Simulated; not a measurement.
Here is the system:

Al₂O₃:
Space group R-3c, hexagonal axes (No. 167); a = 4.774 Å, b = 4.774 Å, c = 13.014 Å, α = 90.00°, β = 90.00°, γ = 120.00°

| atom | site | symmetry | x | y | z |
|---|---|---|---|---|---|
| Al | 12c | 3. | 0.0000 | 0.0000 | 0.1479 |
| O | 18e | .2 | 0.3059 | 0.3059 | 0.2500 |
(The calculation used a cell of 10 atoms; values per cell refer to that cell.)

This is the PBEsol-relaxed structure.

Q: All from the unnamed program at the PBEsol level (PAW), unless another level is named. Estimate the electronic dielectric constant ε∞ (DFPT).

A: 3.30 (xx = yy), 3.26 (zz).

Q: And the Born charges (a third of the trace)?

A: Al +2.97, O -1.98 e.

The cell was relaxed with PBEsol under the symmetry of its start.

Potentials: the later of the program's two PAW sets.
